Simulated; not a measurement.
A starting guess for Si:

```yaml
crystal:
  lattice:
    - [-3.31800, 3.31800, 3.31800]
    - [3.31800, -3.31800, 3.31800]
    - [3.31800, 3.31800, -3.31800]
  atoms:
    - { symbol: Si, position: [0.20060, 0.20060, 0.20060] }
    - { symbol: Si, position: [0.50000, 0.00000, 0.29940] }
    - { symbol: Si, position: [0.29940, 0.50000, 0.00000] }
    - { symbol: Si, position: [0.00000, 0.29940, 0.50000] }
    - { symbol: Si, position: [0.79940, 0.79940, 0.79940] }
    - { symbol: Si, position: [0.50000, 0.00000, 0.70060] }
    - { symbol: Si, position: [0.70060, 0.50000, 0.00000] }
    - { symbol: Si, position: [0.00000, 0.70060, 0.50000] }
```

Problem. What pressure and largest force component does the unnamed program at the PBE level (PAW) find here?

Solution. 1.6 GPa and 0.14 eV/Å.

Problem. Cell and atoms are relaxed under the start's symmetry. What changes?

Solution. The volume grows by 1.2 % and the energy changes by -2 meV/atom; space group Ia-3. Structure at the end of this first relaxation, on a coarse k-mesh:
```yaml
crystal:
  lattice:
    - [-3.33128, 3.33128, 3.33128]
    - [3.33128, -3.33128, 3.33128]
    - [3.33128, 3.33128, -3.33128]
  atoms:
    - { symbol: Si, position: [0.20232, 0.20232, 0.20232] }
    - { symbol: Si, position: [0.50000, 0.00000, 0.29768] }
    - { symbol: Si, position: [0.29768, 0.50000, 0.00000] }
    - { symbol: Si, position: [0.00000, 0.29768, 0.50000] }
    - { symbol: Si, position: [0.79768, 0.79768, 0.79768] }
    - { symbol: Si, position: [0.50000, 0.00000, 0.70232] }
    - { symbol: Si, position: [0.70232, 0.50000, 0.00000] }
    - { symbol: Si, position: [0.00000, 0.70232, 0.50000] }
```

The workflow started from an entry of the Crystallography Open Database (COD), which files this formula under 3 space groups. It is not the phase usual at ambient conditions (space group No. 227). Symmetry was held in the PBE relaxation; its stability against distortions is not shown here.

Potentials: the later of the program's two PAW sets.
